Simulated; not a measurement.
CdSe (rock salt, Fm-3m) at seven volumes, PBE (plane waves, PAW), scaled uniformly. One row is withheld.

| V (Å³/atom) | P (GPa) |
|---|---|
| 21.482 | 7.12 |
| 22.190 | 4.32 |
| 22.898 | 1.97 |
| 23.607 | -0.01 |
| 24.315 | -1.66 |
| 25.023 | -3.04 |
| 25.731 | ? |

Question: Fit the shown pressures and predict the withheld one.

Answer: P = (3/2)B₀(x^(7/2) − x^(5/2))[1 + (3/4)(B′ − 4)(x − 1)] with x = (V₀/V)^(2/3). Least squares on the six rows gives V₀ = 23.605 Å³/atom, B₀ = 60.1 GPa, B′ = 4.86. At V = 25.731, x = 0.9441 and P = -4.21 GPa. The run itself gave -4.21 GPa.

This is a known high-pressure phase of the composition, computed here at zero pressure and temperature. The PBE relaxation kept the symmetry of its start; its stability against distortions is not shown here.

Potentials: the later of the program's two PAW sets.
